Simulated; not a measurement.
An input:

Input:
```yaml
crystal:
  lattice:
    - [0.0, 2.111153, 2.111153]
    - [2.111153, 0.0, 2.111153]
    - [2.111153, 2.111153, 0.0]
  atoms:
    - { symbol: N, position: [0.0, 0.0, 0.0], spin: 0.0 }
    - { symbol: V, position: [0.5, 0.5, 0.5], spin: 2.0 }
kpoints:
  mp_grid: { grid: [10, 10, 10] }
basis: { xc_grid: 2 }
hamiltonian:
  xc: pbesol
  pseudopotentials: { kind: paw }
magnetization: { spin_polarized: true }
scf:
  occupations: { method: gaussian, width: 0.05 }
relax:
  f_tol: 0.02
  max_steps: 150
  cell: {}
output: { eigenvalues: true, populations: true }
```

Task: How many symmetry operations and irreducible k-points will the run report?

Result: 48 operations, 47 of 1000 k-points.

Task: With a cutoff of 420 eV, how many plane waves are there at Γ in the starting cell, before it relaxes?

Result: 339.

Space group Fm-3m (rock salt). The cell was relaxed with PBEsol under the symmetry of its start. The workflow began spin-polarised and lost its moments.

Potentials: the later of the program's two PAW sets.

The program is a plane-wave DFT code.
